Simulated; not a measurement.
Relaxed-ion elastic tensor of Ga₃Mo (Cu3Au type, space group No. 221) in GPa (Voigt order), plane-wave PAW PBEsol; density 8.47 g/cm³, 14.95 Å³ per atom.

```
69.1   168   168   0.0   0.0   0.0
 168  69.1   168   0.0   0.0   0.0
 168   168  69.1   0.0   0.0   0.0
 0.0   0.0   0.0  46.8   0.0   0.0
 0.0   0.0   0.0   0.0  46.8   0.0
 0.0   0.0   0.0   0.0   0.0  46.8
```

Q: Is the crystal mechanically stable?

A: No: the smallest eigenvalue of C is -99.3 GPa.

Space group Pm-3m (Cu3Au type). A made-up cell: these elements were put on the sites of a structure type; neither database checked (COD, Materials Project) lists it. Whether it is the stable phase at ambient conditions was not checked. The cell was relaxed with PBEsol under the symmetry of its start. At this level the phase is mechanically unstable. No spin polarisation was allowed. As this level gives no gap, shear constants depend on the k-mesh and smearing (Fermi–Dirac, 0.1 eV here).

Potentials: the earlier of the program's two PAW sets. The files were generated under PBE; for other functionals the program regenerates the frozen cores, and for LDA and PBEsol the local potential too.
